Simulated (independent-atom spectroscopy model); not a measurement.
Calculated thin-foil intensities (RBEB ionisation, xraylib yields and rates) for an ideal detector. Only a fixed set of main lines is modelled (Kα, Kβ; from Sc Lℓ, Lη, Lα, Lβ1-4,6,15, Lγ1-3; from Gd Mα and Mβ, which are rough), and Siegbahn partners within 80 eV are merged at their weighted mean. Lines under 0.5 % are left out. Conditions: 120 keV beam, spectrum up to 40 keV.

**Question.** Every element of the compound shows at least one peak. Which elements are present, and in what ratio?

| energy (keV) | relative intensity |
| --- | --- |
| 0.615 | 8.3 |
| 0.628 | 2.2 |
| 0.705 | 78.4 |
| 0.718 | 22.4 |
| 0.792 | 4.4 |
| 0.957 | 5.2 |
| 0.984 | 2.2 |
| 1.098 | 100.0 |
| 1.125 | 45.5 |
| 1.193 | 5.6 |
| 1.686 | 0.70 |
| 1.922 | 17.7 |
| 1.996 | 7.5 |
| 2.068 | 1.1 |
| 6.400 | 98.3 |
| 7.058 | 13.2 |
| 9.243 | 82.8 |
| 10.263 | 11.6 |
| 14.933 | 8.5 |
| 16.734 | 1.4 |

In this model the signal per atom, relative to the largest, is 0.925 for the peak at 6.400, 0.941 for the peak at 1.098, 1.00 for the peak at 1.922.

**Answer.** YGa₆Fe₆. Assignments: 0.615 Fe Lℓ, 0.628 Fe Lη, 0.705 Fe Lα1,2, 0.718 Fe Lβ1, 0.792 Fe Lβ3,4, 0.957 Ga Lℓ, 0.984 Ga Lη, 1.098 Ga Lα1,2, 1.125 Ga Lβ1, 1.193 Ga Lβ3,4, 1.686 Y Lℓ, 1.922 Y Lα1,2, 1.996 Y Lβ1, 2.068 Y Lβ3,4, 6.400 Fe Kα1,2, 7.058 Fe Kβ1,3, 9.243 Ga Kα1,2, 10.263 Ga Kβ1,3, 14.933 Y Kα1,2, 16.734 Y Kβ1,3. Intensity over signal per atom gives Fe 98.3/0.925 ≈ 110, Ga 100.0/0.941 ≈ 110, Y 17.7/1.00 ≈ 18, in the ratio 6 : 6 : 1.
